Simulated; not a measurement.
AlP in space group P6_422 (No. 181; Al on 3c, P on 3d) at seven volumes, plane-wave PAW PBE, shape and atoms relaxed at each. One row is withheld.

```tsv
V (Å³/atom)	P (GPa)	gap on the k-mesh (eV)
16.922	10.38	0.79
17.480	6.38	0.88
18.037	2.94	0.92
18.595	0.00	0.95
19.153	-2.51	0.98
19.711	-4.66	1.01
20.269	?	?
```

### Question
Fit the shown pressures and predict the withheld one.

### Answer
P = (3/2)B₀(x^(7/2) − x^(5/2))[1 + (3/4)(B′ − 4)(x − 1)] with x = (V₀/V)^(2/3). Least squares on the six rows gives V₀ = 18.596 Å³/atom, B₀ = 90.4 GPa, B′ = 4.16. At V = 20.269, x = 0.9442 and P = -6.51 GPa. The run itself gave -6.49 GPa.

### Question
Do the same for the gap.

### Answer
A parabola in y = ln(V/V₀) gives E_g = 0.96 + (1.1)y + (-6)y² eV; at y = 0.0861 that is 1.01 eV. The run gave 1.03 eV.

The start of the workflow was typed in or built on a structure type; neither database checked (COD, Materials Project) lists it. It is not the phase usual at ambient conditions (space group No. 216). The start had the lower symmetry P3_121 (No. 152), and the PBE relaxation brought it to P6_422 within a small tolerance on the atomic positions; its stability against distortions is not shown here.

Potentials: the earlier of the program's two PAW sets.
